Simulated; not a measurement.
Problem. ZnInGaO4 in space group R3m (No. 160; Pearson symbol hR7) is relaxed with the unnamed program at the PBEsol level (PAW). What lattice parameters of the conventional cell result?

Solution. a = 3.315 Å, c = 25.752 Å.

Problem. Give the free coordinates with the occupied sites.

Solution. In one choice of origin and axes:

```
atom  site  symmetry       x       y       z
----  ----  --------  ------  ------  ------
Zn      3a        3m  0.0000  0.0000  0.7813
In      3a        3m  0.0000  0.0000  0.9971
Ga      3a        3m  0.0000  0.0000  0.2129
O       3a        3m  0.0000  0.0000  0.7049
O       3a        3m  0.0000  0.0000  0.2888
O       3a        3m  0.0000  0.0000  0.8788
O       3a        3m  0.0000  0.0000  0.1363
```

Problem. Is it a metal or does it have a gap at this level?

Solution. A gap of 1.17 eV, direct.

Symmetry was held in the PBEsol relaxation. Spin–orbit coupling is left out wherever it is not named.

Potentials: the earlier of the program's two PAW sets. The files were generated under PBE; for other functionals the program regenerates the frozen cores, and for LDA and PBEsol the local potential too.
